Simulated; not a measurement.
From formation energies to a reaction energy: SrGaI3

Level of theory: DFT PBE, scalar-relativistic, plane waves, PAW. Settings: cutoff 420 eV, Γ-centred meshes spaced at most about 0.3 Å⁻¹, and about 0.25 Å⁻¹ or finer for metals (2π included), Gaussian smearing. No spin polarisation.

Energies over the elements count from the elements' standard structures at the same level, with no fitted energy shifts.

These are static total energies at zero pressure. Spin–orbit coupling, which can matter for I, is left out. A magnetic state wasn't ruled out in cells without spin, among them SrGaI3 Pm-3m. The reference form of I is held partly by dispersion forces, which this level lacks.

A trial structure of SrGaI3 (reached from: perovskite family, tilts a0a0a0; relaxed: space group Pm-3m (No. 221), a = 5.894 Å) has a formation energy of -0.768 eV/atom. At its composition the lowest mixture among the elements and 7 reference phases computed alike (others may be missing) consists of these:

```
         phase             source  ΔE_f (eV/atom)
    Ga (solid)            element          -0.001
Ga2I3 (P2_1/c)  Materials Project          -0.450
   SrI2 (Pnma)                COD          -1.718
```

The lowest database cell of Ga (-0.001) lies slightly below the reference, hence the non-zero entry.

Problem. Write the balanced decomposition and find its energy per atom, per formula unit and per mole of formula units.

Solution. Balancing Sr, Ga and I gives 3 SrGaI3 → Ga + Ga2I3 + 3 SrI2. The left side holds 15 atoms, and the products take 1/15 (Ga), 5/15 (Ga2I3) and 9/15 (SrI2) of them. The mixture therefore lies at 1/15 × (-0.001) + 5/15 × (-0.450) + 9/15 × (-1.718) = -1.181 eV/atom. The reaction energy is -1.181 − (-0.768) = -0.413 eV/atom. Times 5 atoms that is -2.065 eV per SrGaI3, and times 96.485 it is -199 kJ per mole of SrGaI3. Decomposition is downhill, so the trial structure is unstable against this mixture.
